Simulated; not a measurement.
A run. Input:

Input:
```yaml
crystal:
  lattice:
    - [5.829148, 0.0, 0.0]
    - [0.0, 5.829148, 0.0]
    - [0.0, 0.0, 26.0]
  periodic: [true, true, false]
  atoms:
    - { symbol: Mg, position: [0.18301, 0.68301, 0.5] }
    - { symbol: Mg, position: [0.81699, 0.31699, 0.5] }
    - { symbol: Mg, position: [0.31699, 0.18301, 0.5] }
    - { symbol: Mg, position: [0.68301, 0.81699, 0.5] }
kpoints:
  mp_grid: { grid: [6, 6, 1] }
basis: { xc_grid: 2 }
hamiltonian:
  xc: pbe
  pseudopotentials: { kind: paw }
scf:
  occupations: { method: gaussian, width: 0.1 }
relax:
  f_tol: 0.02
  max_steps: 150
  cell: {}
output:
  eigenvalues: true
```

Output (shortened):

```
Relaxation: its limit of steps is 150 (relax.max_steps)
Pseudopotentials: kind: paw
Pseudopotential: Mg, paw, valence charge 10
Functional definition: PBE
Crystal: 4 atoms, lattice volume = 883.453 Å³
Basis set: ecut = 420 eV, 17315 PW (Γ), exchange–correlation on 80×80×360 points (8 copies of the dense FFT grid, shifted against one another)
Bands: 24, of which v1, the nominal top of the filled ones, is band 20 counted from 1 (19 counted from 0)
Symmetry: 16 space group operations
Space group: P4/mbm (ITA 127), of the structure as read, at distance tolerance 9.6e-5 Å
k-points: 10 of 36
Initial wavefunctions: pseudopotential atomic-orbital guess
Eigensolver: davidson
Functional: x = pbe(κ = 0.804, μ = 0.2195149727645171), c = pbe(β = 0.06672455060314922)
all-band conjugate gradients solve this SCF's bands
SCF 1 converged in 6 iterations: F = -7692.416656 eV  dr2 = 4.92e-9
relax step   1: F+E_penalty+E_count = -7692.41665557 eV  Δ(F+E_penalty+E_count) = +0.000e0 eV  max|allowed force component| = 6.123e-3 eV/Å  Δτ_max = 0.0000 Å  P = +0.234 N/m  Ω = 883.453 Å³  fix = [c, alpha, beta]  reactions: c +0.000 N/m  (6 SCF iters, dr2 …
density extrapolation: transplant  |δρ|_rms = 5.444e-3 e/Å³  SAD shift = 6.444e-3 e/Å³
Crystal: 4 atoms, lattice volume = 889.067 Å³
Basis set: ecut = 420 eV, 17395 PW (Γ), exchange–correlation on 80×80×360 points (8 copies of the dense FFT grid, shifted against one another)
Initial density: handed on by an earlier stage of this run
Initial wavefunctions: those handed on with the density
SCF 2 converged in 4 iterations: F = -7692.419285 eV  dr2 = 1.00e-8
relax step   2: F+E_penalty+E_count = -7692.41928469 eV  Δ(F+E_penalty+E_count) = -2.629e-3 eV  max|allowed force component| = 9.148e-4 eV/Å  Δτ_max = 0.0031 Å  P = +0.148 N/m  Ω = 889.067 Å³  energy of the carried Pulay correction = -9.574e-6 eV  fix = [c, …
density extrapolation: transplant  |δρ|_rms = 5.424e-3 e/Å³  SAD shift = 1.050e-2 e/Å³
Crystal: 4 atoms, lattice volume = 899.633 Å³
Basis set: ecut = 420 eV, 17547 PW (Γ), exchange–correlation on 80×80×360 points (8 copies of the dense FFT grid, shifted against one another)
SCF 3 converged in 5 iterations: F = -7692.420702 eV  dr2 = 9.63e-9
relax step   3: F+E_penalty+E_count = -7692.42070167 eV  Δ(F+E_penalty+E_count) = -1.417e-3 eV  max|allowed force component| = 1.459e-2 eV/Å  Δτ_max = 0.0049 Å  P = -0.016 N/m  Ω = 899.633 Å³  energy of the carried Pulay correction = -2.743e-5 eV  fix = [c, …
Crystal: 4 atoms, lattice volume = 899.633 Å³
Initial wavefunctions: pseudopotential atomic-orbital guess (no wavefunctions were taken with the density)
SCF 4 converged in 5 iterations: F = -7692.420727 eV  dr2 = 3.05e-11
relax step   4: F+E_penalty+E_count = -7692.42072683 eV  Δ(F+E_penalty+E_count) = -2.517e-5 eV  max|allowed force component| = 1.460e-2 eV/Å  Δτ_max = 0.0000 Å  P = -0.016 N/m  Ω = 899.633 Å³  fix = [c, alpha, beta]  reactions: c +0.000 N/m  stress off target …
SCF converged after 5 iterations
Stability not checked: this state was not tested for a lower state beside it, because too few of the mixer's solves of this state at the end of the SCF gave a …
Free energy (F): -7692.420727 eV
Harris-Foulkes:  -7692.420727 eV  (|F-HF|=1.25e-9)
Internal energy: -7692.402060 eV  (E = F + TS)
E sigma→0 (E₀):  -7692.411393 eV
Entropy (-TS):   -0.018667 eV (-4.667 meV/atom)
Fermi energy:    -3.443869 eV
--- Per-component energies (eV) ---
  E_band       = -1795.909611
  E_kinetic    = 295.407983
  E_local      = -31513.872726  (includes V_loc(G=0)·N_el)
  E_nonlocal   = 384.666145
  E_hartree    = 14647.325846
  E_xc         = -109.475685
  E_vxc        = -140.997155  (∫ρ·V_xc dr)
  E_paw        = -1171.367536  (= ΣΔE_a)
  E_vpaw       = -115.766400  (= ΣTr[D̂ρ^β])
  E_aug_tail   = -0.000011  (compensation charges beyond the density's cutoff)
  E_ewald      = 9774.913924
  E_smearing   = -0.018667  (= −TS)
  E_closure    = 0.000000  (closes the sum)
  Σ components = -7692.420727   (vs F -7692.420727, Δ=0.00e0)
--- Forces (eV/Å), atoms counted from 1 ---
  atom   1  Mg    -0.01459522    -0.01459522     0.00000000
  atom   2  Mg     0.01459522     0.01459522     0.00000000
  atom   3  Mg     0.01459522    -0.01459522     0.00000000
  atom   4  Mg    -0.01459522     0.01459522     0.00000000
  max |Σ_I F_I| component: 2.08e-17 eV/Å
--- 2D stress c σ (N/m, compression-positive) ---
       -0.016320       0.000000       0.000000
        0.000000      -0.016320       0.000000
        0.000000       0.000000       0.000000
  P = ½ c Tr σ = -0.0163 N/m
  The stress holds the Pulay correction. Without it, at fixed plane waves: P = -0.0170 N/m
  The stress includes an estimate of the error left by incomplete SCF convergence (largest component 0.0000 N/m; it does not cover the PAW one-centre terms).
--- Band table (eV; the first three rows and the last of 10) ---
  k-point 0: bands = ["-79.6616", "-79.6588", "-79.6588", "-79.6579", "-46.4743", "-46.4705", "-46.4705", "-46.4693", "-46.4098", "-46.4030", "-46.4030", "-46.3990", "-46.3839", "-46.3726", "-46.3670", "-46.3670", "-8.2453", "-4.4980", "-3.9241", "-3.9241", …
  k-point 1: bands = ["-79.6614", "-79.6591", "-79.6587", "-79.6579", "-46.4741", "-46.4708", "-46.4704", "-46.4693", "-46.4094", "-46.4037", "-46.4028", "-46.3959", "-46.3850", "-46.3735", "-46.3678", "-46.3672", "-8.1248", "-5.3312", "-3.9690", "-3.8151", …
  k-point 2: bands = ["-79.6610", "-79.6596", "-79.6585", "-79.6580", "-46.4734", "-46.4716", "-46.4701", "-46.4695", "-46.4086", "-46.4054", "-46.3996", "-46.3897", "-46.3886", "-46.3768", "-46.3687", "-46.3678", "-7.7647", "-6.3490", "-3.6718", "-3.5112", …
  k-point 9: bands = ["-79.6597", "-79.6597", "-79.6588", "-79.6588", "-46.4718", "-46.4718", "-46.4706", "-46.4706", "-46.4002", "-46.4002", "-46.3966", "-46.3966", "-46.3858", "-46.3858", "-46.3701", "-46.3701", "-6.3041", "-6.3041", "-5.8728", "-5.8728", …
  band table: 24 of 24 bands, residual norms ≤ 1.0e-3 eV
--- Relaxed structure (3 steps of the walk, 3 accepted, 1 SCFs on fresh bases) ---
  F+E_penalty+E_count = -7692.42072683 eV   max|allowed force component| = 1.460e-2 eV/Å   (the final SCF, on the basis selected at the relaxed cell)
to start a new deck from the relaxed geometry:
  cell:  # Å, volume = 899.6329 Å³
    - [5.88228417647975, 0.0, 0.0]
    - [0.0, 5.88228417647975, 0.0]
    - [0.0, 0.0, 26.0]
  atoms:
    - { symbol: Mg, position: [0.1832235482685664, 0.6832235482685665, 0.5] }
    - { symbol: Mg, position: [0.8167764517314337, 0.31677645173143365, 0.5] }
    - { symbol: Mg, position: [0.31677645173143365, 0.1832235482685664, 0.5] }
    - { symbol: Mg, position: [0.6832235482685665, 0.8167764517314337, 0.5] }
```

Cost: roughly 60 core-seconds on shared cores.

The layer was typed in or built on a layer type; whether it exists free-standing was not checked. It is flat by the symmetry kept. The PBE relaxation kept the symmetry of its start; its stability against distortions is not shown here.

Potentials: the later of the program's two PAW sets.

The program is a plane-wave DFT code.
